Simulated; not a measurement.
The cell whose phonons are given is a generated cell of Mo: the first start was made by placing the elements on the sites of a structure type, and the end was not matched to a known phase here, so it may be hypothetical. Known forms of Mo include space group No. 229.

Phonons of a relaxed structure of Mo by density-functional perturbation theory (low response-accuracy setting, no LO–TO term) at Γ and zone-boundary points with q components 0 or ½ of the primitive reciprocal vectors. Level of theory: PBEsol (plane waves to 420 eV, PAW, scalar-relativistic). Γ-centred k-mesh 12×6×18, Fermi–Dirac smearing 0.05 eV. The values are rounded to 5 cm⁻¹; in metals and narrow-gap cells they move by 10 % and more with mesh and smearing.

```xyz
6
Lattice="4.4218 0.0000 0.0000 0.0000 7.9076 0.0000 0.0000 0.0000 2.6536" Properties=species:S:1:pos:R:3 pbc="T T T"
Mo     2.2109     3.9538     2.6080
Mo     0.0000     0.0000     0.0455
Mo     0.0000     5.3117     0.9011
Mo     2.2109     1.3579     1.7525
Mo     2.2109     6.5496     1.7525
Mo     0.0000     2.5959     0.9011
```

Space group Pmmn (No. 59).

**Question.** Are there soft modes? Where, and how strong?

**Answer.** No instability shows at these points (nothing beyond 15i cm⁻¹, the threshold used here). But one optical mode at Γ is very soft, at about 10 cm⁻¹: so close to zero that a different mesh or smearing could make it imaginary. Other wavevectors were not sampled, so this does not prove stability.

**Question.** Give the phonon wavenumbers.

**Answer.** 
| q | wavenumbers (cm⁻¹; i marks imaginary) |
|---|---|
| Γ | 0 (×3), 10, 125 (×3), 135, 140, 160, 170, 200 (×2), 210, 215, 220, 235, 265 |
| X (½, 0, 0) | 100 (×2), 110 (×2), 115 (×2), 130 (×2), 140 (×2), 145 (×2), 195 (×2), 240 (×2), 250 (×2) |
| Y (0, ½, 0) | 25 (×2), 65 (×2), 120 (×2), 130 (×2), 155 (×2), 180 (×2), 190 (×2), 230 (×2), 250 (×2) |
| S (½, ½, 0) | 95 (×2), 110 (×2), 115 (×2), 135 (×2), 140 (×2), 150 (×2), 200 (×2), 220 (×2), 260 (×2) |

No spin polarisation in the result.
